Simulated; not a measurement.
The cell whose phonons are given is a generated cell of TaSi2: the first start was made by placing the elements on the sites of a structure type, and the end was not matched to a known phase here, so it may be hypothetical. Known forms of TaSi2 include space group No. 181.

Phonons of a relaxed structure of TaSi2 by density-functional perturbation theory (low response-accuracy setting, no LO–TO term) at Γ and zone-boundary points with q components 0 or ½ of the primitive reciprocal vectors. Calculation: PBEsol (plane waves to 420 eV, PAW, scalar-relativistic). Γ-centred k-mesh 16×16×16, Fermi–Dirac smearing 0.05 eV. The values are rounded to 5 cm⁻¹; in metals and narrow-gap cells they move by 10 % and more with mesh and smearing.

```yaml
crystal:
  lattice:
    - [-1.62706, 1.62706, 4.07812]
    - [1.62706, -1.62706, 4.07812]
    - [1.62706, 1.62706, -4.07812]
  atoms:
    - { symbol: Ta, position: [0.00000, 0.00000, 0.00000] }
    - { symbol: Si, position: [0.33163, 0.33163, 0.00000] }
    - { symbol: Si, position: [0.66837, 0.66837, 0.00000] }
```

Space group I4/mmm (No. 139), AFLOW prototype AB2_tI6_139_a_e (C11_b, as in Si2Mo).

```
q                  wavenumbers (cm⁻¹; i marks imaginary)
-----------  -------------------------------------------
Γ                   0 (×3), 270 (×2), 280 (×2), 285, 350
N (½, 0, 0)  140, 160, 165, 250, 260, 270, 290, 345 (×2)
X (½, ½, 0)  125, 150, 170, 265, 285, 295, 340, 365 (×2)
M (½, ½, ½)  140 (×2), 180, 225 (×2), 285 (×2), 305, 330
```

No instability shows at these points (nothing beyond 15i cm⁻¹, the threshold used here). Other wavevectors were not sampled, so this does not prove stability.

No spin polarisation in the result. The relaxed primitive cell holds an odd number of electrons. A magnetic state may lie lower.
